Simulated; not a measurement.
An input (plane waves, PAW) for AcAs, relaxed from a CuPt-type start to space group Fm-3m (read at 0.02 Å) that has something wrong with it:

```yaml
crystal:
  lattice:
    - [2.247549334616, 1.297623213374, 3.663267825794]
    - [-2.247549334616, 1.297623213374, 3.663267825794]
    - [0.0, -2.595246426698, 3.663267825812]
  atoms:
    - { symbol: Ac, position: [0.5, 0.5, 0.5] }
    - { symbol: As, position: [0.0, 0.0, 0.0] }
basis:
  ecutwfc: 600
  ecutrho_ratio: 5
kpoints:
  mp_grid: { grid: [8, 8, 8] }
hamiltonian:
  xc: pbesol
scf:
  max_iter: 60
output:
  forces: true
  stress: true
```

Launched as:
```sh
dft run input.yaml --threads 4 --pin off --max-ram 4096MiB --backend cpu --events-out ev --progress --plain --runs-dir out
```

Problem. What is wrong with it?

Solution. No occupation method. Against the sound input: scf.occupations: {"method": "gaussian", "width": 0.05} → null (the cap on iterations is only a precaution).

What the program printed:

```
Error: YAML parse error: `scf.occupations.method` is required: fixed only where the cell keeps a band gap throughout the run, explicit beside scf.occupations.values (under evaluate: without them), else a smearing such as fermi_dirac (scf.occupations.width is optional; its entry in the input reference gives the default)
```

The input was refused before any iteration. It ran for 0.02 s on 4 threads of Arm Neoverse V2, on a shared host, peak memory 0.022 GiB. The run before the change (PBEsol, 600 eV, 8×8×8 mesh) gave:

| run | P (GPa) | gap on the mesh (eV) | cell moment (μB) | largest force component (eV/Å) |
| --- | --- | --- | --- | --- |
| sound | 0.0 | metal | – | 0.000 |

The start was a prototype's sites filled with these elements, not a measured cell.
